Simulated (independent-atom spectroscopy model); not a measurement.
**X-ray reflectivity of GaP / InSb / GaAs / SiC**

Model calculation of the specular X-ray reflectivity by Parratt recursion with Névot-Croce roughness and Henke factors; no beam divergence or background; θ is the grazing angle of incidence, not 2θ. Photon energy 17479.3 eV; layers from the top.

```tsv
layer	density (g/cm³)	thickness (nm)	roughness of its top (nm)
GaP	3.9	2.21	0.35
InSb	5.63	15.1	0.2
GaAs	4.92	23.2	0.46
SiC	3.21	substrate	0.35
```

```
θ (°)  log₁₀ R
 0.06    -0.01
 0.07    -0.02
 0.08    -0.02
 0.09    -0.02
  0.1    -0.03
 0.11    -0.03
 0.12    -0.04
 0.13    -0.06
 0.14    -0.13
 0.15    -0.50
 0.16    -0.66
 0.17    -1.13
 0.18    -1.49
 0.19    -1.34
  0.2    -1.61
 0.21    -1.92
 0.22    -1.72
 0.23    -1.73
 0.24    -2.06
 0.25    -2.48
 0.26    -2.32
 0.27    -2.27
 0.28    -2.55
 0.29    -3.00
  0.3    -2.73
 0.31    -2.52
 0.32    -2.64
 0.33    -3.04
 0.34    -3.28
 0.35    -3.01
 0.36    -2.98
 0.37    -3.29
 0.38    -4.00
 0.39    -3.59
  0.4    -3.26
 0.41    -3.31
 0.42    -3.71
 0.43    -4.01
 0.44    -3.61
 0.45    -3.48
 0.46    -3.68
 0.47    -4.36
 0.48    -4.40
 0.49    -3.85
  0.5    -3.77
 0.51    -4.07
 0.52    -4.51
 0.53    -4.07
 0.54    -3.80
 0.55    -3.84
 0.56    -4.21
 0.57    -4.70
 0.58    -4.26
 0.59    -4.02
  0.6    -4.11
 0.61    -4.50
 0.62    -4.53
 0.63    -4.12
 0.64    -3.97
 0.65    -4.08
```

The reflectivity stays below one half from 0.15° on. Away from its ends the grid shows 11 minima deeper than 0.02 in log₁₀ R, and log₁₀ R is -4.1 at 0.65°.
